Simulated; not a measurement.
One crystal and one scan (energy over volume and axial ratio) at two levels, PBE-D3(BJ) (plane waves to 420 eV, PAW, scalar-relativistic) and r2SCAN+rVV10 (plane waves to 500 eV, PAW, scalar-relativistic), each from its own relaxed cell and on its own mesh. The cell shown is that of PBE-D3(BJ).

ZrSe2 (CdI2 type)

```
CELL_PARAMETERS angstrom
      3.73508     0.00000     0.00000
     -1.86754     3.23468     0.00000
      0.00000     0.00000     6.03154
ATOMIC_POSITIONS crystal
  Zr 0.00000 0.00000 0.00000
  Se 0.33333 0.66667 0.26507
  Se 0.66667 0.33333 0.73493
```

The relaxed cell is deformed in two ways at once: its volume V is scaled, and at that volume it is stretched along z (the c axis of the conventional cell) so that c/a changes. Fractional atomic positions are held.

E stands for the smeared free energy. ZrSe2 is run without spin polarisation. ZrSe2 was relaxed with its symmetry unable to fall. As the atoms are clamped, bonds stretch with the cell, which overstates energies and stresses. As the smearing reaches across the gap at some points, the response to shear is sensitive to the k mesh, so small differences along c/a are uncertain. With partly filled bands, the response to shear is sensitive to the k mesh, so small differences along c/a are uncertain. Percentages come from the unrounded values.

Results of PBE-D3(BJ):

| Item | Result |
|---|---|
| Lattice constant a (Å) | 3.735 |
| Lattice constant c (Å) | 6.032 |
| Relaxed volume (Å³/atom) | 24.29 |
| Modulus against c/a change at fixed volume, (3/4V)·∂²E/∂(ln c/a)² (fit, atoms clamped) (GPa) | 37 |

Task: Estimate the r2SCAN+rVV10 values.

Result: 
```json
[
 {"quantity": "Lattice constant a (Å)", "r2SCAN+rVV10": "3.788", "PBE-D3(BJ) − r2SCAN+rVV10": "-0.053 (-1.4 %)"},
 {"quantity": "Lattice constant c (Å)", "r2SCAN+rVV10": "6.182", "PBE-D3(BJ) − r2SCAN+rVV10": "-0.150 (-2.4 %)"},
 {"quantity": "Relaxed volume (Å³/atom)", "r2SCAN+rVV10": "25.61", "PBE-D3(BJ) − r2SCAN+rVV10": "-1.32 (-5.2 %)"},
 {"quantity": "Modulus against c/a change at fixed volume, (3/4V)·∂²E/∂(ln c/a)² (fit, atoms clamped) (GPa)", "r2SCAN+rVV10": "35", "PBE-D3(BJ) − r2SCAN+rVV10": "+2 (+3 %)"}
]
```

PBE-D3(BJ) gives the lower value for: lattice constant a; lattice constant c; relaxed volume. (PBE-D3(BJ)) At this level the bands of ZrSe2 touch or barely overlap; measurements give the solid a gap. Neither level is exact: the differences show how much the result hangs on the functional.

(Under strain, the slope of the energy per volume gives the stress and its curvature an elastic modulus.)
